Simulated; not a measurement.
An elastic tensor (GPa, Voigt order, standard axes) from DFT-PBEsol with PAW potentials:

|  | 1 | 2 | 3 | 4 | 5 | 6 |
|---|---|---|---|---|---|---|
| 1 | 460 | 133 | 86.9 | -3.9 | 0.0 | 0.0 |
| 2 | 133 | 460 | 86.9 | 3.9 | 0.0 | 0.0 |
| 3 | 86.9 | 86.9 | 417 | 0.0 | 0.0 | 0.0 |
| 4 | -3.9 | 3.9 | 0.0 | 154 | 0.0 | 0.0 |
| 5 | 0.0 | 0.0 | 0.0 | 0.0 | 154 | -3.9 |
| 6 | 0.0 | 0.0 | 0.0 | 0.0 | -3.9 | 164 |

Problem. Pick the material that matches.
A. Ta2N, P-31m (Ta on 6k, N on 2d, N on 1a)
B. Be3N2, R3m (Pearson symbol hR5)
C. AlInSb2, R3m (Al on 3a, In on 3a, Sb on 3a, Sb on 3a)
D. CsGeI3, R3m (Cs on 3a, Ge on 3a, I on 9b)

Solution. B, Be3N2, R3m (Pearson symbol hR5)

The workflow started from a Materials Project entry (that database holds measured and hypothetical structures alike); the Crystallography Open Database copy checked does not list it. COD files the formula under space group No. 206. Whether it is the stable phase at ambient conditions was not checked. Symmetry was held in the PBEsol relaxation; whether a distortion lowers the energy is not shown.

Potentials: the later of the program's two PAW sets.
